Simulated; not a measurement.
## A decomposition energy, worked out: TiSn2Te4

Level of theory: DFT PBE, scalar-relativistic, plane waves, PAW. All cells share a 420 eV cutoff and Γ-centred k meshes spaced about 0.3 Å⁻¹ or finer (0.25 for metals, 2π included). No spin polarisation.

Formation energies are uncorrected and refer to the elements' standard structures at the same level. The references include grey tin.

These are static total energies at zero pressure. No dispersion correction is applied, so the spacing and binding between layers, chains or molecules are poorly described (TiTe2 P-3m1). These runs have no spin–orbit coupling, which can matter for Te. The reference form of Te is held partly by dispersion forces, which this level lacks.

A trial structure of TiSn2Te4 (reached from: Ca2SnS4 type (Cmmm); relaxed: space group Cmmm (No. 65), a = 9.204 Å, b = 12.340 Å, c = 4.197 Å) has a formation energy of -0.408 eV/atom. At its composition the lowest mixture among the elements and 15 reference phases computed alike (others may be missing) consists of these:

```
        phase             source  ΔE_f (eV/atom)
 SnTe (Fm-3m)  Materials Project          -0.288
TiTe2 (P-3m1)  Materials Project          -0.702
```

Question: Write the balanced decomposition and find its energy per atom, per formula unit and per mole of formula units.

Answer: Balancing Ti, Sn and Te gives TiSn2Te4 → 2 SnTe + TiTe2. The left side holds 7 atoms, and the products take 4/7 (SnTe) and 3/7 (TiTe2) of them. The mixture therefore lies at 4/7 × (-0.288) + 3/7 × (-0.702) = -0.465 eV/atom. The reaction energy is -0.465 − (-0.408) = -0.057 eV/atom. Times 7 atoms that is -0.399 eV per TiSn2Te4, and times 96.485 it is -38 kJ per mole of TiSn2Te4. Decomposition is downhill, so the trial structure is unstable against this mixture.
